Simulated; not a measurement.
Input:

Input:
```yaml
crystal:
  lattice:
    - [4.5603560993, 0.0, 0.0]
    - [-2.2801780496, 3.9493842323, 0.0]
    - [0.0, 0.0, 7.4514918613]
  atoms:
    - { symbol: Ag, position: [0.3333333333, 0.6666666667, 0.0023982894] }
    - { symbol: Ag, position: [0.6666666667, 0.3333333333, 0.5023982894] }
    - { symbol: I, position: [0.3333333333, 0.6666666667, 0.3775017106] }
    - { symbol: I, position: [0.6666666667, 0.3333333333, 0.8775017106] }
kpoints:
  mp_grid: { grid: [7, 7, 4] }
hamiltonian:
  xc: pbesol
  pseudopotentials: { paw: { folder: ./paw }, kind: paw }
scf:
  occupations: { method: fixed }
dielectric: {}
```

Output (shortened):

```
Pseudopotential: Ag, paw, valence charge 19
Pseudopotential: I, paw, valence charge 17
Functional definition: PBEsol
Crystal: 4 atoms, lattice volume = 134.206 Å³
Basis set: ecut = 420 eV, 2647 PW (Γ), exchange–correlation on 64×64×100 points (8 copies of the dense FFT grid, shifted against one another)
Bands: 44, of which v1, the nominal top of the filled ones, is band 36 counted from 1 (35 counted from 0)
Symmetry: 12 space group operations
k-points: 60 of 196 (irreducible under 2 space group operations, time reversal used)
SCF iter   1: F=—  HF=-29911.629156 eV  |F-HF|=—  |Δ(HF+E_count)|=         —  Δρ=4.51e-2  dr2=4.46e0  ethr=3.10e-3  ⟨swp⟩=5.0  Hψ=8492  notcnv=0  defer=348
preconditioner: auto → Resta (q_TF=auto, 2.459 Å⁻¹)
SCF iter   2: F=—  HF=-29910.241851 eV  |F-HF|=—  |Δ(HF+E_count)|=    1.39e0  Δρ=1.40e-2  dr2=4.12e-1  ethr=3.10e-3  ⟨swp⟩=4.0  Hψ=5677  notcnv=0  defer=352
SCF iter   3: F=—  HF=-29910.141932 eV  |F-HF|=—  |Δ(HF+E_count)|=   9.99e-2  Δρ=4.63e-3  dr2=4.36e-2  ethr=5.72e-4  ⟨swp⟩=3.6  Hψ=4930  notcnv=0  defer=360
SCF iter   4: F=—  HF=-29910.145070 eV  |F-HF|=—  |Δ(HF+E_count)|=   3.14e-3  Δρ=1.47e-3  dr2=3.45e-3  ethr=6.06e-5  ⟨swp⟩=3.0  Hψ=3837  notcnv=0  defer=360
SCF iter   5: F=—  HF=-29910.146651 eV  |F-HF|=—  |Δ(HF+E_count)|=   1.58e-3  Δρ=4.30e-4  dr2=5.38e-4  ethr=4.79e-6  ⟨swp⟩=2.0  Hψ=3678  notcnv=0  defer=360
SCF iter   6: F=—  HF=-29910.146797 eV  |F-HF|=—  |Δ(HF+E_count)|=   1.46e-4  Δρ=1.78e-4  dr2=1.04e-4  ethr=7.47e-7  ⟨swp⟩=2.0  Hψ=4171  notcnv=0  defer=360
SCF iter   7: F=—  HF=-29910.146941 eV  |F-HF|=—  |Δ(HF+E_count)|=   1.44e-4  Δρ=4.33e-5  dr2=2.99e-6  ethr=1.44e-7  ⟨swp⟩=2.0  Hψ=3667  notcnv=0  defer=360
SCF iter   8: F=—  HF=-29910.146970 eV  |F-HF|=—  |Δ(HF+E_count)|=   2.97e-5  Δρ=8.90e-6  dr2=1.69e-7  ethr=4.15e-9  ⟨swp⟩=2.0  Hψ=3712  notcnv=0  defer=360
SCF iter  12: F=-29910.146971 eV  HF=-29910.146971 eV  |F-HF|=1.09e-11  |Δ(HF+E_count)|=  1.64e-10  Δρ=7.06e-8  dr2=6.97e-12  ethr=1.00e-12  ⟨swp⟩=1.1  Hψ=6362  notcnv=0
SCF 1 converged in 12 iterations: F = -29910.146971 eV  dr2 = 6.97e-12
NSCF: frozen V_eff on 6 k-points
DFPT response loops at Γ: preconditioner auto → none (the input reference at scf.mixing.eps_inf says where Resta's filter doesn't serve); β = 0.50 …
── the response to a field inside a basis, on 10×10×6 k-points: an SCF that follows is theirs, and a resumed run solves both again ──
Crystal: 4 atoms, lattice volume = 134.206 Å³
Bands: 37, of which v1, the nominal top of the filled ones, is band 36 counted from 1 (35 counted from 0)
k-points: 90 of 600 (irreducible under 4 space group operations, time reversal used)
SCF iter   1: F=—  HF=-29910.026747 eV  |F-HF|=—  |Δ(HF+E_count)|=         —  Δρ=2.41e-4  dr2=2.74e-5  ethr=1.00e-1
preconditioner: auto → Resta (q_TF=auto, 2.459 Å⁻¹)
SCF iter   2: F=—  HF=-29910.026768 eV  |F-HF|=—  |Δ(HF+E_count)|=   2.11e-5  Δρ=1.26e-4  dr2=1.06e-5  ethr=3.80e-8
SCF iter   3: F=—  HF=-29910.026778 eV  |F-HF|=—  |Δ(HF+E_count)|=   9.78e-6  Δρ=3.91e-5  dr2=2.19e-6  ethr=1.47e-8
SCF iter   4: F=—  HF=-29910.026778 eV  |F-HF|=—  |Δ(HF+E_count)|=   2.82e-7  Δρ=1.15e-5  dr2=3.38e-7  ethr=3.04e-9
SCF iter   5: F=-29910.026778 eV  HF=-29910.026778 eV  |F-HF|=8.14e-8  |Δ(HF+E_count)|=   2.40e-7  Δρ=3.91e-6  dr2=4.22e-8  ethr=4.70e-10
SCF 1 converged in 5 iterations: F = -29910.026778 eV  dr2 = 4.22e-8
DFPT response loops at Γ: mixed as the last ones told, above
SCF converged after 12 iterations
Free energy (F): -29910.146971 eV
Harris-Foulkes:  -29910.146971 eV  (|F-HF|=1.09e-11)
Internal energy: -29910.146971 eV  (E = F + TS)
E sigma→0 (E₀):  -29910.146971 eV
Fermi energy:    7.009840 eV
--- Per-component energies (eV) ---
  E_band       = -1550.404691
  E_kinetic    = 1256.069681
  E_local      = -11093.911750  (includes V_loc(G=0)·N_el)
  E_nonlocal   = 307.190436
  E_hartree    = 5131.642087
  E_xc         = -527.786837
  E_vxc        = -619.963756  (∫ρ·V_xc dr)
  E_paw        = -17187.152730  (= ΣΔE_a)
  E_vpaw       = -1663.069514  (= ΣTr[D̂ρ^β])
  E_aug_tail   = -0.004155  (compensation charges beyond the density's cutoff)
  E_ewald      = -7797.663454
  E_core_change = 1.469752  (= ΣΔE_core)
  E_smearing   =  0.000000  (= −TS)
  E_closure    = 0.000000  (closes the sum)
  Σ components = -29910.146971   (vs F -29910.146971, Δ=0.00e0)
  [band-id]    e_kinetic+e_local+e_nonlocal+2·e_hartree+e_vxc+e_vpaw+e_augmentation_tail = -1550.404885   (vs E_band -1550.404691, Δ=-1.94e-4)
--- Band table (eV; the first three rows and the last of 60) ---
  k-point 0: bands = ["-83.5723", "-83.5723", "-47.1047", "-47.1046", "-47.1046", "-47.1046", "-47.1046", "-47.1045", "-37.8527", "-37.8525", "-37.8517", "-37.8517", "-37.8516", "-37.8516", "-37.8481", "-37.8481", "-37.8480", "-37.8480", "-5.9666", "-5.6529", …
  k-point 1: bands = ["-83.5723", "-83.5723", "-47.1047", "-47.1046", "-47.1046", "-47.1046", "-47.1046", "-47.1045", "-37.8527", "-37.8525", "-37.8517", "-37.8517", "-37.8517", "-37.8517", "-37.8481", "-37.8481", "-37.8480", "-37.8480", "-5.9226", "-5.7009", …
  k-point 2: bands = ["-83.5723", "-83.5723", "-47.1046", "-47.1046", "-47.1046", "-47.1046", "-47.1046", "-47.1046", "-37.8526", "-37.8526", "-37.8517", "-37.8517", "-37.8517", "-37.8517", "-37.8481", "-37.8481", "-37.8481", "-37.8481", "-5.8137", "-5.8137", …
  k-point 59: bands = ["-83.5723", "-83.5723", "-47.1048", "-47.1047", "-47.1047", "-47.1047", "-47.1046", "-47.1046", "-37.8526", "-37.8525", "-37.8519", "-37.8519", "-37.8517", "-37.8517", "-37.8481", "-37.8481", "-37.8480", "-37.8480", "-5.6842", …
--- Dielectric response (ions clamped): 3 representative field directions + reference, inside a basis on a mesh of 600 k-points (Σ response iterations 18) ---
  ε∞ (high-frequency dielectric tensor):
        5.460790     0.000000     0.000000
        0.000000     5.460790     0.000000
        0.000000     0.000000     5.526871
  Born effective charges Z* (e; rows j = field, columns β = displacement):
    site 0:
         1.16339    0.00000    0.00000
         0.00000    1.16339    0.00000
         0.00000    0.00000    1.20374
    site 1:
         1.16339    0.00000    0.00000
         0.00000    1.16339    0.00000
         0.00000    0.00000    1.20374
    site 2:
        -1.16339    0.00000    0.00000
         0.00000   -1.16339    0.00000
         0.00000    0.00000   -1.20374
    site 3:
        -1.16339    0.00000    0.00000
         0.00000   -1.16339    0.00000
         0.00000    0.00000   -1.20374
  Z* charge neutrality: 1.264e-2 e pre-enforcement
  solved inside a basis spanned on kpoints, on 10×10×6 k-points, its susceptibility summed on 14×14×8: ε∞ is read to err by 2.2e-2, Z* by 2.5e-2 e (field_mesh …
```

Cost: roughly 7 core-minutes on shared cores.

Space group P6_3mc (wurtzite). Symmetry was held in the PBEsol relaxation. No spin polarisation was allowed. Scalar-relativistic: spin–orbit coupling is off unless named, which matters more the heavier the elements.

Potentials: the earlier of the program's two PAW sets. The files were generated under PBE; for other functionals the program regenerates the frozen cores, and for LDA and PBEsol the local potential too.

The program is a plane-wave DFT code.
